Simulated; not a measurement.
A starting guess for GaCuSe2:

```xyz
8
Lattice="-2.8096 2.8096 5.5130 2.8096 -2.8096 5.5130 2.8096 2.8096 -5.5130" Properties=species:S:1:pos:R:3 pbc="T T T"
Cu     0.0000     0.0000     0.0000
Cu     0.0000     2.8096     2.7565
Ga     0.0000     0.0000     5.5130
Ga     2.8096     0.0000     2.7565
Se     1.4083     1.4048     1.3783
Se     1.4048     4.2108    -1.3783
Se     1.4013     1.4048     6.8913
Se     1.4048    -1.4013     4.1348
```

Task: What pressure and largest force component does PBEsol (plane waves, PAW) find here?

Result: -0.7 GPa and 0.43 eV/Å.

Task: Cell and atoms are relaxed under the start's symmetry. What changes?

Result: The volume shrinks by 1.3 % and the energy changes by -6 meV/atom; space group I-42d. Structure at the end of this first relaxation, on a coarse k-mesh:
```xyz
8
Lattice="-2.7848 2.7848 5.5369 2.7848 -2.7848 5.5369 2.7848 2.7848 -5.5369" Properties=species:S:1:pos:R:3 pbc="T T T"
Cu     0.0000     0.0000     0.0000
Cu     0.0000     2.7848     2.7685
Ga     0.0000     0.0000     5.5369
Ga     2.7848     0.0000     2.7685
Se     1.3468     1.3924     1.3842
Se     1.3924     4.2228    -1.3842
Se     1.4380     1.3924     6.9212
Se     1.3924    -1.4380     4.1527
```

Symmetry was held in the PBEsol (later HSE06) relaxation. The run is not spin-polarised.

Potentials: the later of the program's two PAW sets.
